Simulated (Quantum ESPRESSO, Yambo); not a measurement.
Quasiparticle gap of SiO2

```xyz
12
Lattice="5.4597 -4.2195 0.0000 5.4597 4.2195 0.0000 -2.0553 0.0000 4.6510" Properties=species:S:1:pos:R:3 pbc="T T T"
O      0.7764    -0.3225     2.7512
O      8.0876     0.3225     1.8998
O      7.0599    -0.3225     4.2253
O      1.8041     0.3225     0.4257
O      3.9182     2.8643     3.4883
O      4.9459    -2.8643     1.1628
O      1.7022     2.1097     2.3255
O      2.7299    -2.1097     0.0000
Si     8.9510     0.8684     0.6525
Si    -0.0869    -0.8684     3.9985
Si     0.9408     0.8684     1.6730
Si     7.9233    -0.8684     2.9780
```

The geometry is that of Materials Project entry mp-562490, symmetrised and not relaxed again.

Starting point: norm-conserving PBEsol (Quantum ESPRESSO, 84 Ry, no spin-orbit coupling). G0W0 in Yambo: 2×2×4 Γ-centred k mesh, 304 bands and a 7 Ry block in the screening, 304 bands in G with the Bruneval-Gonze terminator, plasmon pole fitted at 27.2 eV.

```
Property                                                           Value
---------------------------------------------------------------  -------
PBEsol gap along the band path                                   5.79 eV
PBEsol gap between the mesh's edge points ((-0.5, -0.5, 0) → Γ)  5.79 eV
G0W0 gap between the same points                                 8.77 eV
PBEsol smallest direct gap on the mesh (at Γ)                    5.89 eV
G0W0 direct gap at that point                                    8.88 eV
```

```
k point             band  E PBEsol (eV)  E QP (eV)  shift (eV)     Z
------------------  ----  -------------  ---------  ----------  ----
Γ                     VB          -0.10      -2.07       -1.96  0.82
Γ                     CB           5.79       6.82        1.03  0.89
(0, -0.5, 0)          VB          -0.05      -2.00       -1.96  0.82
(0, -0.5, 0)          CB           6.79       8.10        1.31  0.88
(0, -0.5, -0.5)       VB          -0.01      -1.97       -1.95  0.83
(0, -0.5, -0.5)       CB           7.94       9.49        1.55  0.87
(-0.5, -0.5, 0)       VB           0.00      -1.95       -1.95  0.83
(-0.5, -0.5, 0)       CB           7.67       9.12        1.45  0.88
(-0.5, -0.5, -0.5)    VB          -0.28      -2.27       -1.99  0.83
(-0.5, -0.5, -0.5)    CB           8.16       9.41        1.25  0.89
(0.5, 0, 0)           VB          -0.05      -2.00       -1.96  0.82
(0.5, 0, 0)           CB           6.79       8.10        1.31  0.88
(0.5, 0, 0.5)         VB          -0.01      -1.97       -1.96  0.83
(0.5, 0, 0.5)         CB           7.94       9.49        1.55  0.87
```

Energies count from the PBEsol valence-band maximum.

Nearest settings tried, and what they do to the gap: 140 bands in W: +47 meV; 3 Ry block (135 vectors against 455): +1 meV. Not varied: bands in G, mesh. So the settings aren't converged at that level.

This is not the ordinary phase of the substance.
